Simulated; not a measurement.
WS2:
```yaml
crystal:
  lattice:
    - [3.15394, 0.00000, 0.00000]
    - [-1.57697, 2.73140, 0.00000]
    - [0.00000, 0.00000, 6.70173]
  atoms:
    - { symbol: W, position: [0.00000, 0.00000, 0.00000] }
    - { symbol: S, position: [0.33333, 0.66667, 0.76482] }
    - { symbol: S, position: [0.33333, 0.66667, 0.23518] }
```

Relaxed with PBE+D3(BJ). Independent-particle spectrum: no excitons, no local fields, no scissors shift; 0.1 eV broadening; ε₁ of the summed bands alone.

Tabulate the dielectric function from plane-wave PAW PBE+D3(BJ).



```
E (eV)  ε₁ xx  ε₂ xx  ε₁ zz  ε₂ zz
------  -----  -----  -----  -----
0.0     13.19   0.00   7.99   0.00
0.5     13.43   0.00   8.04   0.00
1.0     14.27   0.00   8.21   0.00
1.5     16.24   0.00   8.53   0.00
2.0     21.78   5.15   9.12   0.00
2.5     25.02   6.27  10.84   0.18
3.0     11.22  23.33  10.53   2.08
3.5      1.83  14.34  10.62   2.49
4.0      6.78  11.78  11.27   3.46
4.5      3.25  15.36  12.28   4.67
5.0     -0.83  11.64  13.38   8.58
5.5      0.80   9.86  11.23  12.15
6.0     -1.10   8.43   8.22  20.32
6.5      0.24   8.06  -2.87  11.06
7.0     -2.40   8.04  -0.41   6.54
7.5     -3.04   5.87   2.27   5.68
8.0     -1.73   3.44   5.50   8.45
8.5     -0.32   4.45   2.11  10.76
9.0     -1.06   4.11  -1.74   9.54
9.5     -0.05   3.73  -2.85   9.36
10.0    -1.29   4.53  -4.09   6.66
10.5    -0.48   3.62  -4.72   5.38
11.0    -1.06   4.48  -3.03   3.73
11.5    -1.41   4.27  -3.24   3.71
12.0    -1.04   3.53  -2.82   2.61
```

From ε at 3.8 eV (xx: 5.07 + 10.92i), find n, k, the normal reflectivity and the absorption coefficient.

n = 2.92, k = 1.867, R = 38 %, α = 2kE/ħc = 720000 cm⁻¹.

With all bands, ε∞ without local fields is 13.2 (xx = yy), 8.04 (zz). DFPT, with local fields, gives 12.6 (xx = yy), 4.43 (zz).

Space group P-6m2. The first step of the workflow began from a Materials Project structure, measured or hypothetical; the Crystallography Open Database copy checked does not list it. It is not the phase usual at ambient conditions (space group No. 194). The cell keeps a stress of up to 0.3 GPa. The PBE+D3(BJ) relaxation kept the symmetry of its start. At this level the phase is mechanically unstable. The run is not spin-polarised. Scalar-relativistic: spin–orbit coupling is off unless named, which matters more the heavier the elements.

Potentials: the later of the program's two PAW sets.
